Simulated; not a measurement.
## CuTe: input, output and frames of a trajectory

Method: DFT PBE, scalar-relativistic, plane waves, PAW. Settings: plane waves to 420 eV, k-mesh 2×2×2 (shifted by 0.5, 0.5, 0.5 steps), Fermi–Dirac smearing 0.16 eV. The mesh is coarse. No spin polarisation.

16 atoms, starting at 1.06 times the perfect crystal's volume (space group Immm, the cell as given, not relaxed at this level); Langevin thermostat at 1800 K (friction 0.05 fs⁻¹), fixed cell; 17 steps of 6 fs. The run is short and not equilibrated. The time step is on the long side.

The run was cut off at its time limit.

Command:
```bash
dft run input.yaml --threads 4 --pin off --max-ram 5120MiB --backend cpu --events-out ev --progress --plain --runs-dir out
```

Input:
```yaml
crystal:
  lattice:
    - [-3.9731864619, 4.1089683015, -5.385911008]
    - [-3.9731864619, -4.1089683015, 5.385911008]
    - [3.9731864619, 4.1089683015, 5.385911008]
  atoms:
    - { symbol: Cu, position: [0.25, 0.25, 0.0] }
    - { symbol: Cu, position: [0.25, 0.75, 0.0] }
    - { symbol: Cu, position: [0.75, 0.25, 0.0] }
    - { symbol: Cu, position: [0.75, 0.75, 0.0] }
    - { symbol: Cu, position: [0.25, 0.25, 0.5] }
    - { symbol: Cu, position: [0.25, 0.75, 0.5] }
    - { symbol: Cu, position: [0.75, 0.25, 0.5] }
    - { symbol: Cu, position: [0.75, 0.75, 0.5] }
    - { symbol: Te, position: [0.75, 0.5, 0.25] }
    - { symbol: Te, position: [0.75, 0.0, 0.25] }
    - { symbol: Te, position: [0.25, 0.5, 0.25] }
    - { symbol: Te, position: [0.25, 0.0, 0.25] }
    - { symbol: Te, position: [0.75, 0.5, 0.75] }
    - { symbol: Te, position: [0.75, 0.0, 0.75] }
    - { symbol: Te, position: [0.25, 0.5, 0.75] }
    - { symbol: Te, position: [0.25, 0.0, 0.75] }
basis:
  ecutwfc: 420
kpoints:
  mp_grid: { grid: [2, 2, 2], shift: [0.5, 0.5, 0.5] }
hamiltonian:
  xc: pbe
scf:
  occupations: { method: fermi_dirac, width: 0.1551 }
  lower_state_search: "off"
  convergence: { dr2_threshold: 1.0e-07 }
output:
  forces: true
  stress: true
md:
  timestep: 6.0
  n_steps: 17
  ensemble: nvt_langevin
  temperature: 1800.0
  initial_velocities: maxwell_boltzmann
  seed: 51754
  friction: 0.05
```

Output (its end):
```
...
Step cancelled. What follows is not a result of the run: it is the report of the last solve that finished, which converged after 9 SCF iterations.
Free energy (F): -108838.791396 eV
Harris-Foulkes:  -108838.791396 eV  (|F-HF|=2.86e-8)
Internal energy: -108837.985114 eV  (E = F + TS)
E sigma→0 (E₀):  -108838.388255 eV
Entropy (-TS):   -0.806282 eV (-50.393 meV/atom)
Fermi energy:    11.268737 eV
--- Per-component energies (eV) ---
  E_band       = -5458.308562
  E_kinetic    = 3838.932296
  E_local      = -49585.354644  (includes V_loc(G=0)·N_el)
  E_nonlocal   = 683.409291
  E_hartree    = 24039.919889
  E_xc         = -1699.480947
  E_vxc        = -1742.844236  (∫ρ·V_xc dr)
  E_paw        = -50644.342564  (= ΣΔE_a)
  E_vpaw       = -6732.315107  (= ΣTr[D̂ρ^β])
  E_aug_tail   = 0.000757  (compensation charges beyond the density's cutoff)
  E_ewald      = -35471.069192
  E_smearing   = -0.806282  (= −TS)
  E_closure    = -0.000000  (closes the sum)
  Σ components = -108838.791396   (vs F -108838.791396, Δ=0.00e0)
--- Forces (eV/Å), atoms counted from 1 ---
  atom   1  Cu    -0.24253493     0.25956906     0.29086534
  atom   2  Cu    -0.55119785     0.84779248     0.47301056
  atom   3  Cu    -0.39109759    -0.07552059    -0.02213722
  atom   4  Cu    -1.11420614    -0.81363483    -0.14633072
  atom   5  Cu    -0.12757008    -0.13607191    -0.47476152
  atom   6  Cu     0.47951202    -0.26822763     0.12395850
  atom   7  Cu     1.06094834    -0.72840442     0.65182102
  atom   8  Cu     0.66845408    -0.16796544    -0.70622317
  atom   9  Te     0.82349061     0.37695530    -0.42333692
  atom  10  Te     0.04835812    -0.26694186    -0.96144873
  atom  11  Te     0.40913201    -0.27369497    -0.59235387
  atom  12  Te     0.02767521    -0.44223677     0.01345234
  atom  13  Te     0.52328213    -0.20227849     0.40536192
  atom  14  Te    -0.52462893     0.39855600     1.05539163
  atom  15  Te    -0.65817646     1.08475842    -0.12500184
  atom  16  Te    -0.43141606     0.40736210     0.43773812
  max |Σ_I F_I| component: 2.45e-5 eV/Å
--- Stress (GPa, compression-positive) ---
       -1.876952      -0.527292       0.274378
       -0.527292      -1.411694      -0.027333
        0.274378      -0.027333       3.744307
  P = ⅓ Tr σ = 0.1519 GPa (1.519 kbar)
End of that report.
Error: SIGTERM received: cancelled by the caller after 1 completed SCF iterations
```

Frames along the run (Å, eV/Å; dE is the potential energy from the first frame):

```xyz
16
Lattice="-3.973 4.109 -5.386 -3.973 -4.109 5.386 3.973 4.109 5.386" Properties=species:S:1:pos:R:3:forces:R:3 pbc="T T T" time_fs=0.00 dE_eV=0.0000 T_K=1688
Cu   -1.987    0.000    0.000    0.000    0.000    0.000
Cu   -3.973   -2.054    2.693    0.000    0.000    0.000
Cu   -3.973    2.054   -2.693    0.000    0.000    0.000
Cu   -5.960    0.000    0.000    0.000    0.000    0.000
Cu    0.000    2.054    2.693    0.000    0.000    0.000
Cu   -1.987    0.000    5.386    0.000    0.000    0.000
Cu   -1.987    4.109    0.000    0.000    0.000    0.000
Cu   -3.973    2.054    2.693    0.000    0.000    0.000
Te   -3.973    2.054    0.000    0.000    0.000    0.000
Te   -1.987    4.109   -2.693    0.000    0.000    0.000
Te   -1.987    0.000    2.693    0.000    0.000    0.000
Te    0.000    2.054    0.000    0.000    0.000    0.000
Te   -1.987    4.109    2.693    0.000    0.000    0.000
Te    0.000    6.163    0.000    0.000    0.000    0.000
Te    0.000    2.054    5.386    0.000    0.000    0.000
Te    1.987    4.109    2.693    0.000    0.000    0.000
16
Lattice="-3.973 4.109 -5.386 -3.973 -4.109 5.386 3.973 4.109 5.386" Properties=species:S:1:pos:R:3:forces:R:3 pbc="T T T" time_fs=6.00 dE_eV=0.0361 T_K=1562
Cu   -2.018   -0.031   -0.010    0.060    0.032    0.000
Cu   -3.944   -2.053    2.686   -0.030   -0.010    0.109
Cu   -3.966    2.094   -2.729   -0.001   -0.062    0.233
Cu   -5.924    0.052    0.002   -0.074   -0.072   -0.019
Cu    0.015    2.052    2.763   -0.002    0.030   -0.287
Cu   -1.995   -0.014    5.355   -0.024   -0.008    0.120
Cu   -1.985    4.098   -0.027    0.025    0.043    0.138
Cu   -3.979    2.038    2.681    0.021    0.078    0.079
Te   -3.949    2.041   -0.012   -0.041    0.018   -0.076
Te   -1.968    4.101   -2.689    0.053    0.045   -0.050
Te   -1.978    0.012    2.692   -0.041    0.026    0.006
Te   -0.023    2.068    0.032    0.062   -0.049   -0.016
Te   -1.979    4.138    2.686   -0.089   -0.027    0.042
Te    0.000    6.169    0.046   -0.015    0.050   -0.349
Te   -0.009    2.054    5.387    0.006   -0.023    0.063
Te    1.979    4.120    2.674    0.091   -0.072    0.006
16
Lattice="-3.973 4.109 -5.386 -3.973 -4.109 5.386 3.973 4.109 5.386" Properties=species:S:1:pos:R:3:forces:R:3 pbc="T T T" time_fs=12.00 dE_eV=0.1423 T_K=2094
Cu   -2.047   -0.039   -0.035    0.125    0.004    0.056
Cu   -3.885   -2.060    2.686   -0.120    0.042    0.140
Cu   -3.942    2.122   -2.765   -0.032   -0.083    0.532
Cu   -5.904    0.118   -0.008   -0.137   -0.167    0.032
Cu    0.023    2.065    2.828    0.021    0.036   -0.634
Cu   -1.997   -0.026    5.326   -0.062   -0.009    0.232
Cu   -1.995    4.093   -0.038    0.052    0.092    0.208
Cu   -4.008    2.020    2.662    0.075    0.145    0.154
Te   -3.917    2.022   -0.019   -0.077    0.059   -0.166
Te   -1.947    4.102   -2.683    0.102    0.052   -0.106
Te   -1.967    0.032    2.703   -0.066    0.011   -0.056
Te   -0.051    2.077    0.057    0.131   -0.076   -0.008
Te   -1.975    4.172    2.683   -0.137   -0.055    0.056
Te    0.000    6.177    0.083   -0.089    0.110   -0.730
Te   -0.030    2.050    5.379    0.042   -0.009    0.277
Te    1.968    4.131    2.643    0.174   -0.150    0.012
16
Lattice="-3.973 4.109 -5.386 -3.973 -4.109 5.386 3.973 4.109 5.386" Properties=species:S:1:pos:R:3:forces:R:3 pbc="T T T" time_fs=18.00 dE_eV=0.2961 T_K=1494
Cu   -2.077   -0.041   -0.071    0.205   -0.046    0.146
Cu   -3.820   -2.065    2.689   -0.239    0.133    0.141
Cu   -3.908    2.132   -2.787   -0.070   -0.069    0.693
Cu   -5.892    0.170   -0.046   -0.207   -0.226    0.211
Cu    0.020    2.099    2.891    0.061    0.013   -1.071
Cu   -1.995   -0.045    5.289   -0.116   -0.008    0.410
Cu   -2.027    4.103   -0.044    0.109    0.110    0.228
Cu   -4.032    2.013    2.650    0.120    0.174    0.214
Te   -3.890    2.005   -0.011   -0.128    0.104   -0.250
Te   -1.926    4.100   -2.682    0.122    0.041   -0.184
Te   -1.950    0.058    2.712   -0.051   -0.035   -0.185
Te   -0.087    2.083    0.060    0.192   -0.068   -0.003
Te   -1.973    4.192    2.690   -0.129   -0.054   -0.021
Te   -0.001    6.192    0.091   -0.173    0.147   -0.934
Te   -0.051    2.035    5.369    0.080   -0.021    0.654
Te    1.945    4.129    2.619    0.221   -0.194   -0.048
16
Lattice="-3.973 4.109 -5.386 -3.973 -4.109 5.386 3.973 4.109 5.386" Properties=species:S:1:pos:R:3:forces:R:3 pbc="T T T" time_fs=30.00 dE_eV=0.5744 T_K=1286
Cu   -2.142   -0.042   -0.128    0.358   -0.103    0.339
Cu   -3.726   -2.090    2.691   -0.350    0.257    0.215
Cu   -3.830    2.171   -2.798   -0.212   -0.059    0.608
Cu   -5.890    0.221   -0.127   -0.298   -0.215    0.676
Cu    0.029    2.149    2.973    0.067   -0.068   -1.535
Cu   -1.992   -0.053    5.262   -0.197   -0.032    0.643
Cu   -2.106    4.161   -0.048    0.268    0.005    0.306
Cu   -4.072    2.068    2.658    0.189    0.097    0.183
Te   -3.878    1.984   -0.006   -0.181    0.208   -0.192
Te   -1.918    4.092   -2.652    0.164    0.123   -0.399
Te   -1.967    0.084    2.742    0.055   -0.065   -0.480
Te   -0.104    2.117    0.064    0.192   -0.118   -0.080
Te   -1.944    4.166    2.720   -0.171   -0.040   -0.385
Te   -0.021    6.194    0.069   -0.283    0.253   -0.827
Te   -0.068    2.008    5.388    0.018   -0.069    1.128
Te    1.891    4.121    2.613    0.380   -0.175   -0.200
16
Lattice="-3.973 4.109 -5.386 -3.973 -4.109 5.386 3.973 4.109 5.386" Properties=species:S:1:pos:R:3:forces:R:3 pbc="T T T" time_fs=36.00 dE_eV=0.6950 T_K=1522
Cu   -2.160   -0.036   -0.148    0.363   -0.139    0.424
Cu   -3.691   -2.120    2.662   -0.353    0.313    0.285
Cu   -3.789    2.183   -2.820   -0.295   -0.059    0.710
Cu   -5.883    0.238   -0.115   -0.351   -0.227    0.660
Cu    0.052    2.156    2.988    0.048   -0.111   -1.640
Cu   -2.031   -0.089    5.271   -0.141    0.015    0.679
Cu   -2.137    4.209   -0.054    0.366   -0.124    0.348
Cu   -4.076    2.111    2.683    0.220    0.022    0.107
Te   -3.892    1.976    0.001   -0.109    0.264   -0.135
Te   -1.918    4.079   -2.645    0.231    0.204   -0.437
Te   -1.973    0.085    2.771    0.091   -0.070   -0.657
Te   -0.086    2.121    0.049    0.097   -0.156   -0.091
Te   -1.927    4.136    2.736   -0.182   -0.041   -0.440
Te   -0.012    6.186    0.062   -0.360    0.290   -0.844
Te   -0.071    1.982    5.385   -0.067   -0.026    1.271
Te    1.877    4.118    2.614    0.445   -0.155   -0.238
16
Lattice="-3.973 4.109 -5.386 -3.973 -4.109 5.386 3.973 4.109 5.386" Properties=species:S:1:pos:R:3:forces:R:3 pbc="T T T" time_fs=42.00 dE_eV=0.7753 T_K=1813
Cu   -2.155   -0.065   -0.186    0.272   -0.073    0.559
Cu   -3.693   -2.156    2.607   -0.288    0.357    0.421
Cu   -3.744    2.184   -2.840   -0.375   -0.031    0.788
Cu   -5.862    0.270   -0.071   -0.436   -0.305    0.461
Cu    0.060    2.157    2.970    0.010   -0.154   -1.549
Cu   -2.080   -0.110    5.287   -0.029    0.047    0.568
Cu   -2.146    4.247   -0.064    0.443   -0.240    0.389
Cu   -4.074    2.147    2.714    0.266   -0.031    0.035
Te   -3.908    1.973    0.033    0.085    0.297   -0.159
Te   -1.904    4.067   -2.649    0.249    0.223   -0.437
Te   -1.972    0.094    2.786    0.132   -0.147   -0.733
Te   -0.071    2.126    0.036   -0.009   -0.236   -0.118
Te   -1.921    4.103    2.752   -0.216    0.039   -0.328
Te    0.008    6.158    0.053   -0.452    0.325   -0.809
Te   -0.073    1.951    5.376   -0.118    0.050    1.151
Te    1.869    4.114    2.610    0.465   -0.120   -0.239
16
Lattice="-3.973 4.109 -5.386 -3.973 -4.109 5.386 3.973 4.109 5.386" Properties=species:S:1:pos:R:3:forces:R:3 pbc="T T T" time_fs=48.00 dE_eV=0.8892 T_K=1311
Cu   -2.131   -0.117   -0.209    0.181    0.029    0.634
Cu   -3.709   -2.185    2.566   -0.240    0.397    0.516
Cu   -3.706    2.180   -2.837   -0.432   -0.007    0.682
Cu   -5.830    0.302   -0.045   -0.549   -0.376    0.330
Cu    0.053    2.165    2.957   -0.012   -0.156   -1.596
Cu   -2.111   -0.117    5.302    0.068    0.032    0.429
Cu   -2.167    4.283   -0.092    0.576   -0.385    0.467
Cu   -4.080    2.173    2.741    0.322   -0.073   -0.007
Te   -3.912    1.976    0.083    0.265    0.319   -0.255
Te   -1.883    4.056   -2.656    0.231    0.161   -0.491
Te   -1.974    0.110    2.792    0.180   -0.249   -0.732
Te   -0.068    2.133    0.033   -0.061   -0.315   -0.114
Te   -1.931    4.083    2.765   -0.201    0.148   -0.248
Te    0.027    6.123    0.033   -0.516    0.363   -0.573
Te   -0.063    1.933    5.356   -0.210    0.165    1.149
Te    1.883    4.109    2.603    0.397   -0.052   -0.190
16
Lattice="-3.973 4.109 -5.386 -3.973 -4.109 5.386 3.973 4.109 5.386" Properties=species:S:1:pos:R:3:forces:R:3 pbc="T T T" time_fs=54.00 dE_eV=0.9938 T_K=1076
Cu   -2.091   -0.143   -0.209    0.120    0.088    0.612
Cu   -3.730   -2.200    2.545   -0.241    0.444    0.588
Cu   -3.691    2.198   -2.831   -0.477   -0.079    0.550
Cu   -5.801    0.332   -0.052   -0.612   -0.387    0.333
Cu    0.035    2.182    2.964   -0.015   -0.117   -1.703
Cu   -2.127   -0.117    5.313    0.123    0.015    0.317
Cu   -2.196    4.305   -0.119    0.715   -0.512    0.515
Cu   -4.103    2.190    2.778    0.384   -0.109   -0.150
Te   -3.897    1.988    0.125    0.342    0.297   -0.297
Te   -1.880    4.047   -2.664    0.268    0.139   -0.560
Te   -1.973    0.124    2.793    0.206   -0.304   -0.671
Te   -0.073    2.137    0.031   -0.062   -0.340   -0.100
Te   -1.956    4.086    2.774   -0.103    0.178   -0.231
Te    0.025    6.114    0.010   -0.534    0.336   -0.271
Te   -0.055    1.927    5.350   -0.322    0.305    1.166
Te    1.908    4.103    2.591    0.209    0.047   -0.097
16
Lattice="-3.973 4.109 -5.386 -3.973 -4.109 5.386 3.973 4.109 5.386" Properties=species:S:1:pos:R:3:forces:R:3 pbc="T T T" time_fs=60.00 dE_eV=1.0446 T_K=1396
Cu   -2.039   -0.146   -0.215    0.045    0.123    0.591
Cu   -3.750   -2.207    2.518   -0.250    0.475    0.703
Cu   -3.678    2.232   -2.814   -0.538   -0.184    0.411
Cu   -5.768    0.349   -0.057   -0.626   -0.377    0.305
Cu   -0.005    2.185    2.960    0.002   -0.070   -1.652
Cu   -2.163   -0.104    5.326    0.209    0.036    0.118
Cu   -2.214    4.303   -0.128    0.788   -0.562    0.528
Cu   -4.136    2.181    2.808    0.439   -0.080   -0.311
Te   -3.873    2.005    0.160    0.348    0.224   -0.341
Te   -1.877    4.052   -2.667    0.307    0.126   -0.596
Te   -1.974    0.136    2.778    0.228   -0.344   -0.509
Te   -0.071    2.137    0.017   -0.065   -0.357   -0.107
Te   -1.983    4.094    2.772   -0.017    0.163   -0.167
Te    0.010    6.130   -0.009   -0.509    0.303    0.032
Te   -0.055    1.915    5.354   -0.387    0.417    0.966
Te    1.911    4.096    2.572    0.026    0.106    0.028
16
Lattice="-3.973 4.109 -5.386 -3.973 -4.109 5.386 3.973 4.109 5.386" Properties=species:S:1:pos:R:3:forces:R:3 pbc="T T T" time_fs=72.00 dE_eV=1.2056 T_K=1448
Cu   -1.928   -0.133   -0.225   -0.112    0.206    0.505
Cu   -3.747   -2.216    2.445   -0.366    0.617    0.807
Cu   -3.689    2.249   -2.699   -0.466   -0.181    0.101
Cu   -5.705    0.344   -0.034   -0.593   -0.303    0.116
Cu   -0.061    2.209    2.888   -0.008   -0.086   -1.426
Cu   -2.272   -0.031    5.304    0.367   -0.084    0.062
Cu   -2.305    4.273   -0.142    1.059   -0.711    0.615
Cu   -4.155    2.175    2.857    0.445   -0.005   -0.620
Te   -3.832    2.052    0.222    0.146   -0.086   -0.473
Te   -1.844    4.074   -2.635    0.187   -0.141   -0.868
Te   -2.006    0.141    2.747    0.344   -0.395   -0.391
Te   -0.096    2.116   -0.006    0.044   -0.404   -0.036
Te   -2.028    4.126    2.741    0.228    0.098    0.183
Te   -0.018    6.127   -0.035   -0.418    0.398    0.722
Te   -0.042    1.912    5.310   -0.695    0.841    0.554
Te    1.912    4.073    2.532   -0.163    0.236    0.150
16
Lattice="-3.973 4.109 -5.386 -3.973 -4.109 5.386 3.973 4.109 5.386" Properties=species:S:1:pos:R:3:forces:R:3 pbc="T T T" time_fs=78.00 dE_eV=1.3139 T_K=1476
Cu   -1.904   -0.139   -0.213   -0.142    0.224    0.446
Cu   -3.699   -2.223    2.422   -0.500    0.786    0.728
Cu   -3.683    2.233   -2.648   -0.432   -0.144    0.027
Cu   -5.686    0.369   -0.021   -0.644   -0.342    0.033
Cu   -0.048    2.207    2.831   -0.041   -0.110   -1.191
Cu   -2.290   -0.003    5.298    0.384   -0.181    0.153
Cu   -2.349    4.253   -0.163    1.242   -0.794    0.625
Cu   -4.168    2.205    2.866    0.508   -0.082   -0.537
Te   -3.831    2.076    0.236    0.129   -0.188   -0.495
Te   -1.827    4.069   -2.638    0.178   -0.191   -0.981
Te   -2.024    0.150    2.763    0.360   -0.386   -0.484
Te   -0.121    2.113   -0.002    0.101   -0.403    0.022
Te   -2.044    4.136    2.738    0.417   -0.051    0.357
Te   -0.039    6.103   -0.023   -0.451    0.445    0.775
Te   -0.032    1.902    5.285   -0.851    1.107    0.349
Te    1.926    4.061    2.524   -0.258    0.310    0.173
16
Lattice="-3.973 4.109 -5.386 -3.973 -4.109 5.386 3.973 4.109 5.386" Properties=species:S:1:pos:R:3:forces:R:3 pbc="T T T" time_fs=84.00 dE_eV=1.3832 T_K=1640
Cu   -1.877   -0.155   -0.195   -0.174    0.229    0.367
Cu   -3.665   -2.210    2.429   -0.581    0.887    0.587
Cu   -3.655    2.204   -2.608   -0.399   -0.100   -0.016
Cu   -5.671    0.434   -0.025   -0.837   -0.533   -0.046
Cu   -0.024    2.185    2.766   -0.084   -0.115   -0.840
Cu   -2.286    0.005    5.300    0.411   -0.216    0.138
Cu   -2.364    4.244   -0.191    1.295   -0.849    0.624
Cu   -4.188    2.232    2.884    0.619   -0.177   -0.469
Te   -3.858    2.092    0.245    0.392   -0.010   -0.493
Te   -1.796    4.056   -2.651    0.124   -0.241   -1.004
Te   -2.048    0.155    2.771    0.381   -0.332   -0.539
Te   -0.123    2.104    0.000    0.075   -0.429    0.045
Te   -2.065    4.136    2.741    0.542   -0.195    0.419
Te   -0.056    6.073   -0.003   -0.490    0.438    0.810
Te   -0.027    1.893    5.272   -0.885    1.251    0.107
Te    1.943    4.049    2.507   -0.389    0.393    0.308
16
Lattice="-3.973 4.109 -5.386 -3.973 -4.109 5.386 3.973 4.109 5.386" Properties=species:S:1:pos:R:3:forces:R:3 pbc="T T T" time_fs=90.00 dE_eV=1.4230 T_K=1584
Cu   -1.836   -0.181   -0.173   -0.243    0.260    0.291
Cu   -3.649   -2.185    2.444   -0.551    0.848    0.473
Cu   -3.604    2.172   -2.580   -0.391   -0.076   -0.022
Cu   -5.669    0.504   -0.042   -1.114   -0.814   -0.146
Cu    0.003    2.182    2.704   -0.128   -0.136   -0.475
Cu   -2.287    0.013    5.299    0.480   -0.268    0.124
Cu   -2.334    4.241   -0.224    1.061   -0.728    0.652
Cu   -4.194    2.235    2.925    0.668   -0.168   -0.706
Te   -3.887    2.092    0.247    0.823    0.377   -0.423
Te   -1.765    4.043   -2.680    0.048   -0.267   -0.961
Te   -2.068    0.155    2.776    0.409   -0.274   -0.592
Te   -0.119    2.093    0.000    0.028   -0.442    0.013
Te   -2.076    4.126    2.736    0.523   -0.202    0.405
Te   -0.064    6.049   -0.001   -0.525    0.399    1.055
Te   -0.031    1.895    5.268   -0.658    1.085   -0.125
Te    1.964    4.046    2.487   -0.431    0.407    0.438
```

Run times: of two timed runs behind this (inputs of 16 atoms; 1 unconverged or failed), the shorter lasted 4.8 s of wall time and the longer 3.3 min, on 4 threads (processor not recorded). The program was a development build.
